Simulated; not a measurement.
Data:

ZrN (rock salt)

```cif
data_N4Zr4
_chemical_formula_sum 'N4 Zr4'
_space_group_name_H-M_alt 'Fm-3m'
_space_group_IT_number 225
_space_group_name_Hall '-F 4 2 3'
_cell_length_a 4.58614
_cell_length_b 4.58614
_cell_length_c 4.58614
_cell_angle_alpha 90.000
_cell_angle_beta 90.000
_cell_angle_gamma 90.000
loop_
_atom_site_label
_atom_site_type_symbol
_atom_site_symmetry_multiplicity
_atom_site_Wyckoff_symbol
_atom_site_fract_x
_atom_site_fract_y
_atom_site_fract_z
_atom_site_occupancy
N1 N 4 a 0.00000 0.00000 0.00000 1
Zr1 Zr 4 b 0.50000 0.50000 0.50000 1
```
(The calculation used a cell of 2 atoms; values per cell refer to that cell.)

This relaxed cell (volume V₀) is scaled evenly in all directions, its shape held. Symmetry pins the atoms to their sites.

All values below come from r2SCAN (plane waves to 500 eV, PAW, scalar-relativistic). k mesh 18×18×18 (Γ-centred), Fermi-Dirac smearing 0.05 eV. E stands for the smeared free energy. Stress and pressure are positive under compression. ZrN is run without spin polarisation. ZrN was relaxed with its symmetry unable to fall. The zero of ΔE is the relaxed starting cell.

The scan covers V/V₀ from 0.900 to 1.100 in 9 points.

Problem. What is ΔE at V/V₀ = 0.900?

Solution. 119 meV/atom.

Problem. What is ΔE at V/V₀ = 1.100?

Solution. 83 meV/atom.

Problem. What pressure does the cell carry at V/V₀ = 0.900?

Solution. 34.6 GPa.

(A scan under strain: stresses follow from slopes of the energy per volume, elastic moduli from its curvatures.)
